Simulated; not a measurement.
A starting guess for WN:

```
CELL_PARAMETERS angstrom
      4.02860     0.00000     0.00000
     -2.01430     3.48887     0.00000
      0.00000     0.00000     5.61488
ATOMIC_POSITIONS crystal
  W  0.00000 0.00000 0.00000
  W  0.00000 0.00000 0.50000
  N  0.33333 0.66667 0.25000
  N  0.66667 0.33333 0.75000
```

### Question
What pressure does the unnamed program at the PBE level (PAW) find here?

### Answer
-45.8 GPa.

### Question
Cell and atoms are relaxed under the start's symmetry. What changes?

### Answer
The volume shrinks by 48.3 % and the energy changes by -2852 meV/atom; space group P6_3/mmc. Structure at the end of this first relaxation, on a coarse k-mesh:
```
CELL_PARAMETERS angstrom
      2.85376     0.00000     0.00000
     -1.42688     2.47143     0.00000
      0.00000     0.00000     5.78820
ATOMIC_POSITIONS crystal
  W  0.00000 0.00000 0.00000
  W  0.00000 0.00000 0.50000
  N  0.33333 0.66667 0.25000
  N  0.66667 0.33333 0.75000
```

The cell is a constructed one: a structure type filled with these elements; neither database checked (COD, Materials Project) lists it. COD files the formula under space group No. 187, 225, so this cell is another polymorph or a model. Whether it is the stable phase at ambient conditions was not checked. The PBE relaxation kept the symmetry of its start; its stability against distortions is not shown here. No spin polarisation was allowed. Spin–orbit coupling is left out wherever it is not named.

Potentials: the later of the program's two PAW sets.
